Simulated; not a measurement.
Li: stiffness from a series of strains

```
CELL_PARAMETERS angstrom
1.55050 0.89518 7.58830
-1.55050 0.89518 7.58830
0.00000 -1.79036 7.58830
ATOMIC_POSITIONS crystal
Li 0.00000 0.00000 0.00000
Li 0.22200 0.22200 0.22200
Li 0.77800 0.77800 0.77800
```

Atoms are numbered in the order listed.

The cell is a measured one (Crystallography Open Database entry 9017802); the temperature and pressure of the measurement aren't taken into account, and nothing was relaxed.

Theory: DFT, LDA, all-electron LAPW, scalar-relativistic.

Sampling and basis: a Γ-centred 12×12×12 k mesh, Fermi–Dirac smearing of 0.08 eV, basis error target 1 meV/atom, no spin polarisation.

The strain is applied along the Cartesian axes of the cell as listed (the other components stay zero). Fractional coordinates are held (clamped ions).

σ is the change of stress from the unstrained cell, whose pressure is -1.31 GPa (positive in compression); in σ tension is positive, so slopes are stress–strain coefficients at that pressure. In a metal the k mesh adds noise.

Only quantities that a quadratic follows smoothly over the whole series are listed; rougher ones are left out.

```tsv
εzz	σzz (GPa)	σxx (GPa)
-0.0200	-0.52	-0.07
-0.0100	-0.25	-0.03
0.0000	0.00	0.00
0.0200	0.47	0.06
```

**Question.** Fit the series and read off the stiffness at zero strain.

**Answer.** Least-squares fits y = p0 + p1 x + p2 x² to the rows give σzz (GPa): p1 = 24.7, p2 = -66; σxx (GPa): p1 = 3.22, p2 = -16. So C33 = 25 GPa and C13 = 3 GPa, for these axes.

**Question.** One run, at εzz = 0.0100, is withheld. Predict its row.

**Answer.** The fits give 0.24, 0.03; the run gave 0.24, 0.03.

Timing: 5 timed runs behind this (inputs of 3 atoms) needed 6.8 to 7.1 s of wall time each (median 7.1 s), on one thread of Arm Neoverse V1 or Arm Neoverse V2. Launch command: `dft run input.yaml --threads 1 --pin off --max-ram 4096MiB --backend cpu --events-out ev --progress --plain --runs-dir out`. The hosts were shared, so the times are rough. The program was a development build.
